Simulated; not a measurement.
The start is a generated cell, FeS2 placed in the pyrite structure type. A full variable-cell relaxation at zero pressure is run with PBEsol (plane waves to 420 eV, PAW, scalar-relativistic). The first steps use a coarse 4×4×4 k-mesh.

Initial structure:
```
FeS2
1.0
    5.41700     0.00000     0.00000
    0.00000     5.41700     0.00000
    0.00000     0.00000     5.41700
Fe S
4 8
Direct
  0.00000   0.00000   0.00000
  0.50000   0.50000   0.00000
  0.00000   0.50000   0.50000
  0.50000   0.00000   0.50000
  0.38510   0.38510   0.38510
  0.88510   0.11490   0.61490
  0.61490   0.88510   0.11490
  0.11490   0.61490   0.88510
  0.61490   0.61490   0.61490
  0.11490   0.88510   0.38510
  0.38510   0.11490   0.88510
  0.88510   0.38510   0.11490
```
Spin-polarised start, with parallel moments on Fe.

Task: What pressure does the first self-consistent step give?

Result: -8.0 GPa (negative: the cell is under tension).

Task: How does the volume per atom move from start to end?

Result: -5.1 %, from 13.25 to 12.57 Å³/atom.

Task: How do the shortest distances between atoms change?

Result: The closest pairs of elements (up to four, under 3.6 Å), start → end: S–S 2.16 → 2.18 Å; Fe–S 2.26 → 2.22 Å.

Task: Is the relaxed structure metallic? Give its gap.

Result: 0.24 eV, indirect (valence top at k = (0, 0, 0.4), conduction bottom at Γ) (no spin-orbit coupling).

Task: What magnetic moments remain?

Result: Zero (the starting moments vanished).

Task: Write out the relaxed structure.

Result: 
Space group Pa-3 (No. 205); a = b = c = 5.324 Å, α = β = γ = 90.00°

```tsv
atom	site	symmetry	x	y	z
Fe	4a	.-3.	0.0000	0.0000	0.0000
S	8c	.3.	0.3816	0.3816	0.3816
```

The space group stays Pa-3 (No. 205) (the run could not lower it); the end is AFLOW prototype AB2_cP12_205_a_c (C2, as in FeS2), with 12 atoms in the primitive cell. Final values are on a 5×5×5 k-mesh of the relaxed cell. The relaxed cell holds bonded S–S pairs (2.18 Å). No spin polarisation in the result: the starting moments vanished. A magnetic state may lie lower.

The run could not lose the symmetry of its start; a randomly shaken copy of 12 atoms returns to this structure.
